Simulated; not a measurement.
# AuCu3-type PaIn3

Method: PBEsol, scalar-relativistic; collinear spin; PAW, 420 eV, Γ-centred 8×8×8 mesh, 0.05 eV Gaussian smearing. The datasets are the program's generated set soft_2.

```
Pa In
1.0
     4.57350    0.00000    0.00000
     0.00000    4.57350    0.00000
     0.00000    0.00000    4.57350
Pa In
1 3
Cartesian
  0.0000 0.0000 0.0000
  0.0000 2.2867 2.2867
  2.2867 2.2867 0.0000
  2.2867 0.0000 2.2867
```

The cell came from substitution into a structure type; no database entry of this phase was matched, which doesn't show that none exists.

Magnetic state: ferromagnetic, site spin moments Pa 0.33 μB.

The cell is relaxed to zero pressure at this level.

Path: Γ–X–M–Γ–R–X | R–M, with Γ = (0.000, 0.000, 0.000), X = (0.000, 0.500, 0.000), M = (0.500, 0.500, 0.000), R = (0.500, 0.500, 0.500) in reciprocal vectors of the calculation's cell.

Problem. Is it a metal or an insulator, and if it has a gap, where are the band edges on this path?

Solution. A metal: bands cross the Fermi level.

Bands as a text map, energy in eV from the Fermi level (dashes), each leg drawn with the same width, + spin up, o spin down, # both:
```
  1.75 |     +###++#    oo#++             ##         
  1.50 |oo   o+  o  #o #+++#oo          o +          
  1.25 |+####+   +o  +#   #o#+#o #o    o+o       oo##
  1.00 |  +#oooooo##ooooo###+ +#oo+####+o#oo#######oo
  0.75 |#######################o+########+###########
  0.50 |       o#####++###+    +##+++++####o++++###++
  0.25 |ooo  o##+   ####o##oooo##+     +####     ++##
  0.00 |++####++##-#+--+++###+#o--------+-++-------+-
 -0.25 |  +#o    +#+    oo+o   + #       ##       o  
 -0.50 |    #      #o   #+ #           o          +  
 -0.75 |   #+    #  +#o#+o#    #       +           oo
 -1.00 |  #  #      o#+# +  # o #        ##      ##++
 -1.25 | #    o #  o+   #o    +  o   o#       o##+   
 -1.50 |####o +oo #+     +####   +#####o  oo##+      
 -1.75 |    +#####       # #  #    # # +####  o      
 -2.00 |       #  #                    ##++#  + #    
 -2.25 |      #                       ##       o     
 -2.50 |     #  #  #    #      #      #        +     
 -2.75 |    #                             #    #     
 -3.00 | o##     o  #             #             #    
 -3.25 |##       +     o    ##o ## # #        #  o   
 -3.50 | +           o +   ## +          #       +   
 -3.75 |  #       #  +     #   #    #       ##    #o 
 -4.00 |              #                 o          +#
 -4.25 |           #      #     #       +            
 -4.50 |   #        #    #       #     #             
 -4.75 |             # o##        o                  
 -5.00 |    o         #+          +# o#        ######
        Γ      X      M      Γ      R      XR       M
```

These numbers lack spin–orbit coupling. The run wasn't fully tested for a lower electronic state. Site moments are of spin, integrated over atomic spheres. No antiparallel order was tried.

Timing: the run behind this (4 atoms in its input, 2 SCF iterations) took 6.8 s (wall time) on 4 threads (processor not recorded). The program was a development build.
